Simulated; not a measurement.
A starting guess for RbCl:

```
CELL_PARAMETERS angstrom
      0.00000     3.28950     3.28950
      3.28950     0.00000     3.28950
      3.28950     3.28950     0.00000
ATOMIC_POSITIONS crystal
  Rb 0.00000 0.00000 0.00000
  Cl 0.50000 0.50000 0.50000
```

Q: What pressure does PBE in a plane-wave PAW code find here?

A: 0.9 GPa.

Q: Cell and atoms are relaxed under the start's symmetry. What changes?

A: The volume grows by 5.3 % and the energy changes by -5 meV/atom; space group Fm-3m. Structure at the end of this first relaxation, on a coarse k-mesh:
```
CELL_PARAMETERS angstrom
      0.00000     3.34641     3.34641
      3.34641     0.00000     3.34641
      3.34641     3.34641     0.00000
ATOMIC_POSITIONS crystal
  Rb 0.00000 0.00000 0.00000
  Cl 0.50000 0.50000 0.50000
```

The cell was relaxed with PBE under the symmetry of its start.

Potentials: the later of the program's two PAW sets.
